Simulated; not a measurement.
# SnTe, relaxation

The input file (plane waves):

```yaml
crystal:
  lattice:
    - [0.0, 3.195966, 3.195966]
    - [3.195966, 0.0, 3.195966]
    - [3.195966, 3.195966, 0.0]
  atoms:
    - { symbol: Sn, position: [0.0, 0.0, 0.0] }
    - { symbol: Te, position: [0.5, 0.5, 0.5] }
  symmetry: { tolerance: 0.0003 }
kpoints:
  mp_grid: { grid: [5, 5, 5], shift: [0, 0, 0] }
magnetization:
  spin_polarized: false
scf:
  occupations: { method: tetrahedron }
hamiltonian:
  pseudopotentials: { kind: paw }
  xc: r2scan
basis:
  ecutwfc: 500
output:
  forces: true
  stress: true
  eigenvalues: true
relax:
  max_steps: 40
  cell: {}
```

Run with:

```bash
dft run input.yaml --threads 1 --pin off --max-ram 2560MiB --backend cpu --events-out ev --progress --plain --runs-dir out
```

Origin of the cell: a known structure type with other elements, at an estimated volume, so it need not be a known compound.

Output (shortened):

```
SCF iter   1: F=—  HF=-13033.975723 eV  Δρ=3.39e-3  dr2=5.08e-3  dr2_τ=5.37e-4
SCF iter   2: F=—  HF=-13033.982287 eV  Δρ=1.21e-3  dr2=6.92e-4  dr2_τ=2.78e-5
SCF iter   3: F=—  HF=-13033.982512 eV  Δρ=3.97e-4  dr2=4.69e-5  dr2_τ=3.28e-6
SCF iter   4: F=—  HF=-13033.982522 eV  Δρ=1.02e-4  dr2=2.43e-6  dr2_τ=8.94e-8
SCF iter   5: F=—  HF=-13033.982526 eV  Δρ=2.13e-5  dr2=6.98e-7  dr2_τ=2.04e-9
SCF iter   6: F=—  HF=-13033.982526 eV  Δρ=7.47e-6  dr2=4.18e-8  dr2_τ=4.11e-10
SCF iter   7: F=—  HF=-13033.982526 eV  Δρ=2.18e-6  dr2=1.87e-9  dr2_τ=2.90e-11
SCF iter   8: F=—  HF=-13033.982526 eV  Δρ=2.09e-7  dr2=3.76e-11  dr2_τ=2.97e-13
SCF iter   9: F=-13033.982526 eV  HF=-13033.982526 eV  Δρ=2.78e-8  dr2=2.14e-13  dr2_τ=1.46e-14
relax step   1: F+E_penalty+E_count = -13033.982526 eV  Δ(F+E_penalty+E_count) = +0.000e0 eV  max|allowed force component| = 0.0 eV/Å  Δτ_max = 0.0000 Å  P = -0.366 GPa  Ω = 65.288 Å³  (9 SCF iters, accepted)
relax step   2: F+E_penalty+E_count = -13033.983170 eV  Δ(F+E_penalty+E_count) = -6.441e-4 eV  max|allowed force component| = 0.0 eV/Å  Δτ_max = 0.0000 Å  P = +0.100 GPa  Ω = 64.584 Å³  energ […]
relax step   3: F+E_penalty+E_count = -13033.983205 eV  Δ(F+E_penalty+E_count) = -3.529e-5 eV  max|allowed force component| = 0.0 eV/Å  Δτ_max = 0.0000 Å  P = -0.001 GPa  Ω = 64.734 Å³  energ […]
relax step   4: F+E_penalty+E_count = -13033.983161 eV  Δ(F+E_penalty+E_count) = +4.369e-5 eV  max|allowed force component| = 0.0 eV/Å  Δτ_max = 0.0000 Å  P = -0.002 GPa  Ω = 64.734 Å³  stress off target by 1.90e-3 GPa […]
SCF 4 converged in 4 iterations: F = -13033.983161 eV  dr2 = 1.30e-11
basis re-selected at this cell: Δ(F+E_penalty+E_count) = +4.369e-5 eV, ΔP = -0.001 GPa vs the last step (what re-selecting the basis moved, of the pressure what is left beyond the Pulay corre […]
SCF converged after 4 iterations
Stability not checked: this state was not tested for a lower state beside it, because cold or Methfessel-Paxton smearing, or corrected tetrahedra, fill the levels in a way that the test cannot read (fill_not_monotonic; […]
Free energy (F): -13033.983161 eV
Harris-Foulkes:  -13033.983161 eV  (|F-HF|=7.28e-12)
Internal energy: -13033.983161 eV  (E = F + TS)
E sigma→0 (E₀):  -13033.983161 eV
Fermi energy:    8.842975 eV
--- Per-component energies (eV) ---
  E_band       = -388.353761
  E_kinetic    = 364.718659
  E_local      = -2205.234967  (includes V_loc(G=0)·N_el)
  E_nonlocal   = -343.712254
  E_hartree    = 1374.300374
  E_xc         = -490.609436
  E_vxc        = -216.656640  (∫ρ·V_xc dr)
  E_paw        = -8842.054762  (= ΣΔE_a)
  E_vpaw       = -749.456579  (= ΣTr[D̂ρ^β])
  E_aug_tail   = -0.000036  (compensation charges beyond the density's cutoff)
  E_vtau       = 13.387162  (kinetic-family band-sum trace: ∫τ·v_τ [+ j·A + Jᵃ·Aᵃ] dr)
  E_ewald      = -2892.410915
  E_core_change = 1.020175  (= ΣΔE_core)
  E_smearing   = -0.000000  (= −TS)
  Σ components = -13033.983161   (vs F -13033.983161, Δ=0.00e0)
--- Forces (eV/Å), atoms counted from 1 ---
  atom   1  Sn    -0.000000     0.000000     0.000000
  atom   2  Te     0.000000    -0.000000    -0.000000
  max |Σ_I F_I| component: 0.0 eV/Å
--- Stress (GPa, compression-positive) ---
       -0.001899      -0.000000      -0.000000
       -0.000000      -0.001899       0.000000
       -0.000000      -0.000000      -0.001899
  P = ⅓ Tr σ = -0.0019 GPa (-0.019 kbar)
--- Relaxed structure (3 steps of the walk, 3 accepted, 1 SCFs on fresh bases) ---
  F+E_penalty+E_count = -13033.983161 eV   max|allowed force component| = 0.0 eV/Å   (the final SCF, on the basis selected at the relaxed cell)
  cell:  # Å, volume = 64.7335 Å³
    - [0.0, 3.186885, 3.186885]
    - [3.186885, 0.0, 3.186885]
    - [3.186885, 3.186885, 0.0]
  atoms:
    - { symbol: Sn, position: [0.0, 0.0, 0.0] }
    - { symbol: Te, position: [0.500000, 0.500000, 0.500000] }
```

Caveats: forces and stress under tetrahedra may miss the slope of the energy; no spin-orbit coupling, though heavy elements are present; the relaxation held the start's symmetry, so the end may be a saddle point.

The run took 14 s on 1 thread of Arm Neoverse V1, on a shared host, peak memory 0.52 GiB, from the program's own first density.
